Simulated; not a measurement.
MnSe:
```yaml
crystal:
  lattice:
    - [4.15606, 0.00000, 0.00000]
    - [0.00000, 4.15606, 0.00000]
    - [0.00000, 0.00000, 5.77304]
  atoms:
    - { symbol: Mn, position: [0.00000, 0.00000, 0.00000], spin: 4.6 }
    - { symbol: Se, position: [0.00000, 0.50000, 0.25000] }
    - { symbol: Mn, position: [0.50000, 0.50000, 0.50000], spin: -4.6 }
    - { symbol: Se, position: [0.50000, 0.00000, 0.75000] }
```

This is the r²SCAN-relaxed structure.

### Question
All from DFT-r²SCAN with PAW potentials, unless another level is named. Predict the electron effective mass.

### Answer
1.2, 1.2, 3.2 mₑ (principal values).

### Question
Give the band gap.

### Answer
2.25 eV (indirect).

### Question
Predict the weight of the conduction-edge state by species (Voronoi cells).

### Answer
Mn 82 %, Se 18 %.

Space group I-4m2 (nearly zinc blende). The workflow started from an entry of the Crystallography Open Database (COD), which files this formula under 3 space groups. Whether it is the stable phase at ambient conditions was not checked. The cell lies within 0.15 Å of space group F-43m (zinc blende), so the lower symmetry may be a remainder of the relaxation or due to the spin order. Symmetry was held in the r²SCAN relaxation, as lowered by the spin order; its stability against distortions is not shown here. The final state is antiferromagnetic, chosen from 3 collinear starts compared on coarse meshes (ties went to the first, and starts can fall back to one state), not a proven ground state. Other orbital occupations within this spin state were not tried. No Hubbard U is applied. Spin–orbit coupling is left out wherever it is not named.

Potentials: the later of the program's two PAW sets.
